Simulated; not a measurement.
TaTe (Cmcm), relaxed and computed with several functionals (plane waves, PAW).

```
functional  a (Å)  c (Å)  V (Å³/atom)  ΔH_f (eV/atom)
----------  -----  -----  -----------  --------------
PBE             ?      ?            ?               ?
PBEsol      3.559  4.690        21.01            0.04
r²SCAN      3.630  4.734        21.75            0.07
```

Task: Some entries are withheld; supply them.

Result: 
- PBE, a (Å): 3.625
- PBE, c (Å): 4.749
- PBE, V (Å³/atom): 21.89
- PBE, ΔH_f (eV/atom): 0.11

Typed or built starts, not in the databases checked: TaTe, Cmcm (Te on 4c, Ta on 4c). All cells were relaxed under the symmetry of their starts (and spin orders); stability against distortions was not tested throughout. Named crystals with no word on spin ran without spin polarisation. Scalar-relativistic: spin–orbit coupling is off unless named, which matters more the heavier the elements.

Potentials: the earlier of the program's two PAW sets. The files were generated under PBE; for other functionals the program regenerates the frozen cores, and for LDA and PBEsol the local potential too.

The program is a plane-wave DFT code.

Formation energies count from the lowest solids of the elements computed at the same level, not from gases.
